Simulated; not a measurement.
The relaxed structure here is a generated cell of ScPd: the first start was made by a random draw of sites in a space group, and the end was not matched to a known phase here, so it may be hypothetical.

The end point of a relaxation of ScPd. These are PBE (plane waves to 420 eV, PAW, scalar-relativistic) values and carry that method's errors.

```cif
data_Pd2Sc2
_chemical_formula_sum 'Pd2 Sc2'
_space_group_name_H-M_alt 'P 1'
_space_group_IT_number 1
_cell_length_a 4.59689
_cell_length_b 4.59689
_cell_length_c 5.06832
_cell_angle_alpha 90.000
_cell_angle_beta 90.000
_cell_angle_gamma 120.000
loop_
_space_group_symop_operation_xyz
  'x, y, z'
loop_
_atom_site_label
_atom_site_type_symbol
_atom_site_fract_x
_atom_site_fract_y
_atom_site_fract_z
_atom_site_occupancy
Pd1 Pd 0.00000 0.00000 0.74360 1
Pd2 Pd 0.00000 0.00000 0.25640 1
Sc1 Sc 0.33333 0.66667 0.00000 1
Sc2 Sc 0.66667 0.33333 0.00000 1
```

Determine the symmetry and give the standard cell with its independent sites.

Space group P6/mmm (No. 191); a = 4.597 Å, b = 4.597 Å, c = 5.068 Å, α = 90.00°, β = 90.00°, γ = 120.00°

```
atom  site  symmetry       x       y       z
----  ----  --------  ------  ------  ------
Pd      2e       6mm  0.0000  0.0000  0.2564
Sc      2c      -6m2  0.3333  0.6667  0.0000
```

Give the shortest distances between elements (the closest pairs, up to four, under 3.6 Å).

Pd–Pd 2.47 Å; Sc–Sc 2.65 Å; Pd–Sc 2.96 Å.

| Quantity | Value |
|---|---|
| Volume per atom | 23.19 Å³ |
| Density | 5.42 g/cm³ |
| Band gap | no gap (metallic) |
| Density of states at the Fermi level | about 1.1 states/eV/atom (0.05 eV Fermi–Dirac broadening, 12×12×9 k-mesh) |

The run was done without spin polarisation, so magnetism was not tested.

The run could not lose the symmetry of its start: the end is stationary, and may be a saddle point rather than a minimum.
